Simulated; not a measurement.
AuCl:
```cif
data_Au8Cl8
_chemical_formula_sum 'Au8 Cl8'
_space_group_name_H-M_alt 'I41/amd :1'
_space_group_IT_number 141
_space_group_name_Hall 'I 4bw 2bw -1bw'
_cell_length_a 6.92240
_cell_length_b 6.92240
_cell_length_c 8.63466
_cell_angle_alpha 90.000
_cell_angle_beta 90.000
_cell_angle_gamma 90.000
loop_
_atom_site_label
_atom_site_type_symbol
_atom_site_symmetry_multiplicity
_atom_site_Wyckoff_symbol
_atom_site_fract_x
_atom_site_fract_y
_atom_site_fract_z
_atom_site_occupancy
Au1 Au 8 c 0.00000 0.25000 0.12500 1
Cl1 Cl 8 e 0.00000 0.00000 0.30197 1
```
(The calculation used a cell of 8 atoms; values per cell refer to that cell.)

Relaxed at zero pressure with r²SCAN (plane waves, PAW).

Task: The volume is lowered by 6 % and shape and atoms relax at that volume. What pressure results, and how do the axes share the change?

Result: 1.2 GPa; a -2.7 %, b -2.7 %, c -0.7 %; the energy rises by 6 meV/atom.

Task: The gap sampled on the k-mesh is 2.17 eV before. And after?

Result: 1.79 eV.

Task: Give the new structure.

Result: 
Space group I4₁/amd, origin choice 1 (No. 141); a = b = 6.736 Å, c = 8.571 Å, α = β = γ = 90.00°

| atom | site | symmetry | x | y | z |
|---|---|---|---|---|---|
| Au | 8c | .2/m. | 0.0000 | 0.2500 | 0.1250 |
| Cl | 8e | 2mm. | 0.0000 | 0.0000 | 0.3092 |

The phase is kept; no other phase was compared at this pressure.

Space group I4_1/amd. The first step of the workflow began from a Materials Project structure, measured or hypothetical; the Crystallography Open Database copy checked does not list it. Its standing as an ambient phase is unchecked. Symmetry was held in the r²SCAN relaxation; its stability against distortions is not shown here. Scalar-relativistic: spin–orbit coupling is off unless named, which matters more the heavier the elements.

Potentials: the later of the program's two PAW sets.
